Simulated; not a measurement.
**ZrH$_{2}$Cl$_{4}$ (P2/c) at 2 levels of theory**

One geometry, relaxed with PBE; plane waves with PAW potentials, scalar-relativistic. No spin polarisation. Gaps are the least over mesh and band path; pressure is positive in compression.

```cif
data_structure
_symmetry_space_group_name_H-M 'P 1'
_symmetry_Int_Tables_number 1
_cell_length_a 9.3673
_cell_length_b 8.2708
_cell_length_c 6.3552
_cell_angle_alpha 90.000
_cell_angle_beta 99.583
_cell_angle_gamma 90.000
_cell_volume 485.50
loop_
_atom_site_label
_atom_site_type_symbol
_atom_site_fract_x
_atom_site_fract_y
_atom_site_fract_z
_atom_site_occupancy
Zr1 Zr 0.00000 0.14957 0.25000 1
Zr2 Zr 0.00000 0.85043 0.75000 1
H1 H 0.52819 0.13201 0.79946 1
H2 H 0.47181 0.13201 0.70054 1
H3 H 0.47181 0.86799 0.20054 1
H4 H 0.52819 0.86799 0.29946 1
Cl1 Cl 0.83140 0.33109 0.07131 1
Cl2 Cl 0.16860 0.33109 0.42869 1
Cl3 Cl 0.85162 0.09624 0.53742 1
Cl4 Cl 0.14838 0.09624 0.96258 1
Cl5 Cl 0.16860 0.66891 0.92869 1
Cl6 Cl 0.83140 0.66891 0.57131 1
Cl7 Cl 0.14838 0.90376 0.46258 1
Cl8 Cl 0.85162 0.90376 0.03742 1
```

```tsv
level	cutoff (eV)	k mesh	gap (eV)	pressure (GPa)
PBE	420	4×4×4	3.77	0.0
```

Problem. What comes out on the same cell with r2SCAN?

Solution.
```json
{"level": "r2SCAN", "cutoff (eV)": "500", "k mesh": "4×4×4", "gap (eV)": "4.18", "pressure (GPa)": "-0.4"}
```

The cell holds layers, chains or molecules and no dispersion correction was added, so their binding is poorly described.

The cell was found from a proposed guess, not taken from experiment.

Time and hardware: 4 of the runs behind this (inputs of 14 atoms; 1 unconverged or failed) lasted 2.1 to 11 min of wall time each, on one thread of Arm Neoverse V2. For example: PBE single point, 5.2 min; r2SCAN single point, 9.2 min; PBE cell relaxation, 11 min. Launch command: `dft run input.yaml --threads 1 --pin off --max-ram 2560MiB --backend cpu --events-out ev --progress --plain --runs-dir out`. This isn't a like-for-like benchmark. The hosts were shared, and the program was a development build.
